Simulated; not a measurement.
## antiCdI2-structured Ac₂Se

Computed with an electronic-structure code (plane waves, PAW, 600 eV cutoff): PBEsol, scalar-relativistic, no spin polarisation, Γ-centred 8×8×4 mesh, 0.05 eV Gaussian smearing. The datasets are the program's generated set soft_2.

```xyz
3
Lattice="4.2071 0.0000 0.0000 -2.1035 3.6434 0.0000 0.0000 0.0000 7.3311" Properties=species:S:1:pos:R:3 pbc="T T T"
Ac    0.0000    2.4289    1.9522
Ac    2.1035    1.2145    5.3789
Se    0.0000    0.0000    0.0000
```

The start was a prototype's sites filled with these elements, not a measured cell.

The cell is relaxed to zero pressure at this level.

The cell has space group P-3m1 (read at 0.01 Å). In it the stress is 0.00, 0.00, -0.04, 0.00, 0.00, 0.00 GPa and the largest force component 0.002 eV/Å. Each change below starts from this cell, without further relaxation. Stress is in GPa, positive in compression, in the order xx, yy, zz, yz, xz, xy; energies are counted from the cell above and are free energies with the smearing's entropy, which match forces and stress in a metal.

Question: What happens when atom 1 (Ac) is moved by 0.02 Å along x?

Answer: The energy changes by 0.6 meV per cell, and the force on it along the shift is -0.055 eV/Å (−F/u = 2.75 eV/Å²). Stress: 0.00, 0.00, -0.04, 0.00, -0.10, 0.03.
```
atom  Fx (eV/Å)      Fy      Fz
 Ac1     -0.055  -0.001  -0.001
 Ac2      0.005   0.000   0.002
 Se3      0.050   0.001  -0.001
```

Question: What stress follows from an engineering strain of -2 % in yz, atoms carried along?

Answer: -0.29, 0.32, -0.01, 0.58, 0.00, 0.00 GPa; the energy changes by 4.0 meV per cell.
```
atom  Fx (eV/Å)      Fy      Fz
 Ac1      0.000   0.070   0.003
 Ac2      0.000  -0.070  -0.003
 Se3      0.000   0.000   0.000
```
The change of the stress over the strain gives a clamped-atom stiffness of about 29 GPa for this component.
In a harmonic crystal the energy would rise by V(½Cε² − σ₀ε), with σ₀ the stress of the unstrained cell, = 4.1 meV, which matches.

For elements this heavy, spin–orbit coupling would shift levels and gaps; it isn't included here.

Run times: 3 timed runs behind this (PBEsol single point; inputs of 3 atoms) needed 11 to 36 s of wall time each, on 4 threads of Arm Neoverse V1. Launch command: `dft run input.yaml --threads 4 --pin off --max-ram 4096MiB --backend cpu --events-out ev --progress --plain --runs-dir out`. The hosts were shared with other jobs. The program was a development build.
